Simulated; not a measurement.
Consider the following.

YN:
```cif
data_N4Y4
_chemical_formula_sum 'Y4 N4'
_space_group_name_H-M_alt 'Fm-3m'
_space_group_IT_number 225
_space_group_name_Hall '-F 4 2 3'
_cell_length_a 4.90622
_cell_length_b 4.90622
_cell_length_c 4.90622
_cell_angle_alpha 90.000
_cell_angle_beta 90.000
_cell_angle_gamma 90.000
loop_
_atom_site_label
_atom_site_type_symbol
_atom_site_symmetry_multiplicity
_atom_site_Wyckoff_symbol
_atom_site_fract_x
_atom_site_fract_y
_atom_site_fract_z
_atom_site_occupancy
Y1 Y 4 a 0.00000 0.00000 0.00000 1
N1 N 4 b 0.50000 0.50000 0.50000 1
```
(The calculation used a cell of 2 atoms; values per cell refer to that cell.)

This is the PBE-relaxed structure.

All from PBE (plane waves, PAW), unless another level is named. Give the formation energy from the elements (no fitted shifts).

-1.69 eV/atom.

Give the smallest direct gap on the standard path.

0.60 eV.

Next, the band gap?

0.21 eV (indirect).

Predict the conduction-band minimum.

at X (3 equivalent valleys).

And the valence-band maximum?

at Γ.

Symmetry was held in the PBE relaxation. No spin polarisation was allowed. The references are the lowest solids computed at this level, not always the standard phases (solids in place of the gases). Spin–orbit coupling is left out wherever it is not named.

Potentials: the earlier of the program's two PAW sets.
